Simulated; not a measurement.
HfRh3 (I4/mmm), relaxed and computed with several functionals (plane waves, PAW).

```csv
functional,a (Å),c (Å),V (Å³/atom),ΔH_f (eV/atom)
r²SCAN,3.956,7.748,15.15,-0.63
PBE,3.985,7.815,15.51,-0.60
PBEsol,3.931,7.717,14.90,-0.60
```

Constructed cells (a structure type filled with these elements, in neither database checked): HfRh3, I4/mmm (Rh on 2b, Rh on 4d, Hf on 2a). All cells were relaxed under the symmetry of their starts (and spin orders); stability against distortions was not tested throughout. Named crystals with no word on spin ran without spin polarisation. Scalar-relativistic: spin–orbit coupling is off unless named, which matters more the heavier the elements.

Potentials: the earlier of the program's two PAW sets. The files were generated under PBE; for other functionals the program regenerates the frozen cores, and for LDA and PBEsol the local potential too.

The program is a plane-wave DFT code.

Formation energies count from the lowest solids of the elements computed at the same level, not from gases.
